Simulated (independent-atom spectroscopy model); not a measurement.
## Mg₂Ir₃: X-ray fluorescence

Material: Mg₂Ir₃, density 12.724 g/cm³ (from a DFT-relaxed cell). Simulated primary fluorescence of a thick homogeneous sample (Sherman equation, xraylib cascade cross sections); no secondary enhancement or detector response. Only a fixed set of main lines is modelled (Kα, Kβ; from Sc Lℓ, Lη, Lα, Lβ1-4,6,15, Lγ1-3; from Gd Mα and Mβ, which are rough), and Siegbahn partners within 80 eV are merged at their weighted mean. Lines under 1 keV or 0.3 % are left out.

Input settings:

```yaml
task: "xrf"
elements: ["Mg", "Ir"]
counts: [2, 3]
density: 12.724   # g/cm^3
photon_energy: 17.479   # keV
incidence_angle: 45   # deg
take_off_angle: 45   # deg
```

Conditions: 17.479 keV photons, incidence 45°, take-off 45° from the surface.

```tsv
energy (keV)	assignment	relative intensity	depth (μm)
1.979	Ir Mα1,2	2.7	0.45
2.052	Ir Mβ	1.0	0.41
8.041	Ir Lℓ	3.9	2.0
9.167	Ir Lα1,2	100.0	2.5
9.650	Ir Lη	1.7	2.7
10.510	Ir Lβ4	8.9	3.0
10.525	Ir Lβ6	1.4	3.0
10.708	Ir Lβ1	71.4	3.1
10.868	Ir Lβ3	11.1	3.1
10.919	Ir Lβ2,15	23.0	3.1
12.513	Ir Lγ1	10.6	2.3
12.841	Ir Lγ2	1.5	2.0
12.924	Ir Lγ3	1.9	2.0
```

The depth is the 1/e sampling depth of each line in this geometry.

No peak is listed for Mg: its lines are not excited, lie outside the range or fall under the cut.
